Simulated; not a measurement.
Na2S (anti-fluorite), relaxed with PBE (plane waves, PAW): a = b = c = 6.5680 Å, α = β = γ = 90.00°.

| Quantity | Result |
|---|---|
| gap (eV) | 2.45 |
| ΔH_f (eV/atom) | -1.08 |
| B₀ by P(V) fit (GPa) | 28.1 |
| electron conductivity mass (mₑ) | 0.29 |

Task: The same phase is relaxed and computed with r²SCAN in the same code. What are the cell and these values now?

Result: a = b = c = 6.511 Å, α = β = γ = 90.00°.

* **gap (eV)**: 3.09
* **ΔH_f (eV/atom)**: -1.27
* **B₀ by P(V) fit (GPa)**: 30.7
* **electron conductivity mass (mₑ)**: 0.31

All cells were relaxed under the symmetry of their starts (and spin orders); stability against distortions was not tested throughout.

Potentials: the later of the program's two PAW sets.

The program is a plane-wave DFT code.

Formation energies count from the lowest solids of the elements computed at the same level, not from gases.
